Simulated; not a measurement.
A starting guess for ZrB2:

```
CELL_PARAMETERS angstrom
      3.03105     0.00000     0.00000
     -1.51553     2.62497     0.00000
      0.00000     0.00000     7.79245
ATOMIC_POSITIONS crystal
  Zr 0.66667 0.33333 0.75000
  Zr 0.33333 0.66667 0.25000
  B  0.66667 0.33333 0.45220
  B  0.33333 0.66667 0.54780
  B  0.33333 0.66667 0.95220
  B  0.66667 0.33333 0.04780
```

Question: What pressure and largest force component does DFT-r²SCAN with PAW potentials find here?

Answer: 32.6 GPa and 3.07 eV/Å.

Question: Cell and atoms are relaxed under the start's symmetry. What changes?

Answer: The volume grows by 13.2 % and the energy changes by -321 meV/atom; space group P6_3/mmc. Structure at the end of this first relaxation, on a coarse k-mesh:
```
CELL_PARAMETERS angstrom
      3.07998     0.00000     0.00000
     -1.53999     2.66734     0.00000
      0.00000     0.00000     8.54496
ATOMIC_POSITIONS crystal
  Zr 0.66667 0.33333 0.75000
  Zr 0.33333 0.66667 0.25000
  B  0.66667 0.33333 0.47282
  B  0.33333 0.66667 0.52718
  B  0.33333 0.66667 0.97282
  B  0.66667 0.33333 0.02718
```

The start of the workflow was typed in or built on a structure type; neither database checked (COD, Materials Project) lists it. It is not the phase usual at ambient conditions (space group No. 191). Symmetry was held in the r²SCAN relaxation; whether a distortion lowers the energy is not shown. The run is not spin-polarised.

Potentials: the earlier of the program's two PAW sets. The files were generated under PBE; for other functionals the program regenerates the frozen cores, and for LDA and PBEsol the local potential too.
